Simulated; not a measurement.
## Ti2SiTe2 and its competing phases

Level of theory: DFT PBE, scalar-relativistic, plane waves, PAW. All cells share a 420 eV cutoff and Γ-centred k meshes spaced about 0.3 Å⁻¹ or finer (0.25 for metals, 2π included). No spin polarisation.

The zero of energy is the elements' standard structures at the same level; no fitted shifts are applied.

All energies are static (0 K, no zero-point motion). No dispersion correction is applied, so the spacing and binding between layers, chains or molecules are poorly described (Ti2SiTe2 R-3m, TiTe2 P-3m1). Spin–orbit coupling, which can matter for Te, is left out. The reference form of Te is held partly by dispersion forces, which this level lacks.

The competitors are the elements and 14 reference phases of this chemical system (from databases or known types, among them SiTe, Ti2Te3, Ti3Si, Ti3Te4, Ti5Si, Ti5Si3, Ti5Si4, Ti5Te4), relaxed at the same level; some compounds that the part of the Crystallography Open Database at hand lists (SiTe2) aren't among them, so the margin is a lower bound.

The candidate was reached from: Y2GeI2 type (R-3m).

```cif
data_structure
_symmetry_space_group_name_H-M 'P 1'
_symmetry_Int_Tables_number 1
_cell_length_a 10.0586
_cell_length_b 10.0586
_cell_length_c 10.0586
_cell_angle_alpha 21.056
_cell_angle_beta 21.056
_cell_angle_gamma 21.056
_cell_volume 115.05
loop_
_atom_site_label
_atom_site_type_symbol
_atom_site_fract_x
_atom_site_fract_y
_atom_site_fract_z
_atom_site_occupancy
Ti1 Ti 0.38227 0.38227 0.38227 1
Ti2 Ti 0.61774 0.61774 0.61774 1
Si1 Si 0.00000 0.00000 0.00000 1
Te1 Te 0.77578 0.77578 0.77578 1
Te2 Te 0.22422 0.22422 0.22422 1
```

Q: Is it stable, and against what?

A: Not stable. Its formation energy is -0.606 eV/atom. The lowest competing mixture at this composition is this:

```
phase      space group             source  share of atoms  ΔE_f (eV/atom)
 TiSi    Pnma (No. 62)  Materials Project          0.4000          -0.774
TiTe2  P-3m1 (No. 164)                COD          0.6000          -0.702
```

The mixture lies at -0.731 eV/atom, and the candidate lies at least 125 meV/atom above it. Phonons aren't part of this comparison.
